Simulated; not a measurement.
CrI3: structures and their energies

7 relaxations of CrI3 ended in 6 distinct structures. These are PBEsol (plane waves to 420 eV, PAW, scalar-relativistic) values and carry that method's errors.

```csv
#,space group,Pearson,type,E − E(lowest) (eV/atom),V (Å³/atom),runs ending here,spin order
1,Immm,oI8,–,0.00,32.08,1,ferromagnetic
2,R-3c,hR8,–,0.01,30.31,2,ferromagnetic
3,Pmmn,oP8,–,0.32,31.42,1,ferromagnetic
4,P6/mmm,hP4,AFLOW prototype A3B_hP4_191_bc_a (as in Li3N),0.39,33.96,1,ferromagnetic
5,I4/mmm,tI8,–,0.69,34.21,1,ferromagnetic
6,P4/mmm,tP4,–,0.88,29.72,1,ferromagnetic
```

All are gapless at this level. Immm, oI8, ferromagnetic is the lowest among the structures calculated here, level within the accuracy with R-3c, hR8, ferromagnetic.

CrI$_{3}$ is modelled in the orthorhombic space group Immm (No. 71), Pearson symbol oI8. Cell: a = 3.809 Å, b = 5.554 Å, c = 12.130 Å, α = 90.00°, β = 90.00°, γ = 90.00°. Cr on 2c is coordinated by 6 I at 2.677–2.777 Å (octahedral). I1 on 2b is coordinated by 2 Cr at 2.777 Å (linear). I2 on 4j is coordinated by 2 Cr at 2.677 Å (bent). (Neighbours: up to the widest gap in distance over summed covalent radii, below 1.35, at either atom; cation-cation and far metal-metal contacts left out.)
(The calculation used a cell of 4 atoms; values per cell refer to that cell.)

Probably no minimum, since a slightly shaken restart fell lower: P6/mmm, hP4, AFLOW prototype A3B_hP4_191_bc_a (as in Li3N), ferromagnetic (by 0.28 eV/atom, to Pmc2₁).  2 generated cells of layers, chains or molecules, poorly bound without dispersion, are left out. Each run could gain symmetry but not lose that of its start, so entries can be saddle points. Known forms of CrI3 include space group No. 148. That form is not among the structures calculated here. All of these are generated cells (placed on structure types, drawn at random, substituted or restacked) that were not matched to a known phase here. Each structure is listed in the lowest spin state found for it. Static energies at zero pressure. Spin states reached: ferromagnetic; spin orders were not searched systematically. Without a van der Waals term the distances between weakly bound units are poorly fixed. Without spin-orbit coupling the bands of the heavy element are not split, so the gap can be far off.
